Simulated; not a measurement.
RbCl (rock salt, Fm-3m) at seven volumes, PBE in a plane-wave PAW code, scaled uniformly. One row is withheld.

| V (Å³/atom) | P (GPa) | gap on the k-mesh (eV) |
|---|---|---|
| 34.197 | 1.69 | 5.14 |
| 35.325 | 1.02 | 5.03 |
| 36.452 | ? | ? |
| 37.579 | 0.00 | 4.83 |
| 38.707 | -0.39 | 4.75 |
| 39.834 | -0.72 | 4.66 |
| 40.961 | -0.99 | 4.58 |

Task: Fit the shown pressures and predict the withheld one.

Result: P = (3/2)B₀(x^(7/2) − x^(5/2))[1 + (3/4)(B′ − 4)(x − 1)] with x = (V₀/V)^(2/3). Least squares on the six rows gives V₀ = 37.576 Å³/atom, B₀ = 14.2 GPa, B′ = 4.93. At V = 36.452, x = 1.0205 and P = 0.46 GPa. The run itself gave 0.47 GPa.

Task: Do the same for the gap.

Result: A parabola in y = ln(V/V₀) gives E_g = 4.83 + (-3.1)y + (2)y² eV; at y = -0.0304 that is 4.93 eV. The run gave 4.93 eV.

The PBE relaxation kept the symmetry of its start; phonons on a q-mesh show no instability. Spin–orbit coupling is left out wherever it is not named.

Potentials: the later of the program's two PAW sets.
